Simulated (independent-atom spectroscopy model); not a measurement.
# X-ray reflectivity of NiO / InSb / Si

Calculated: specular X-ray reflectivity by Parratt recursion with Névot-Croce roughness and Henke factors; no beam divergence or background; θ is the grazing angle of incidence, not 2θ. Photon energy 8047.8 eV; layers from the top.

```
layer  density (g/cm³)  thickness (nm)  roughness of its top (nm)
  NiO             5.86            3.57                       0.74
 InSb             5.66            6.89                       0.88
   Si             2.33       substrate                       0.35
```

(θ (°), log₁₀ R): (0.100, -0.01), (0.150, -0.02), (0.200, -0.03), (0.250, -0.12), (0.300, -0.26), (0.350, -0.48), (0.400, -0.82), (0.450, -1.30), (0.500, -1.94), (0.550, -2.40), (0.600, -2.26), (0.650, -2.16), (0.700, -2.20), (0.750, -2.38), (0.800, -2.68), (0.850, -3.17), (0.900, -4.00), (0.950, -4.04), (1.000, -3.54), (1.050, -3.37), (1.100, -3.37), (1.150, -3.52), (1.200, -3.81), (1.250, -4.34), (1.300, -5.79), (1.350, -4.98), (1.400, -4.40), (1.450, -4.20), (1.500, -4.18), (1.550, -4.29), (1.600, -4.53), (1.650, -4.94), (1.700, -5.63), (1.750, -5.78), (1.800, -5.27), (1.850, -5.03), (1.900, -4.97), (1.950, -5.03), (2.000, -5.19), (2.050, -5.44), (2.100, -5.74), (2.150, -5.90), (2.200, -5.82), (2.250, -5.71), (2.300, -5.66), (2.350, -5.70), (2.400, -5.80), (2.450, -5.95), (2.500, -6.11), (2.550, -6.22)

The reflectivity stays below one half from 0.35° on. Away from its ends the grid shows 5 minima deeper than 0.02 in log₁₀ R, and log₁₀ R is -6.2 at 2.55°.
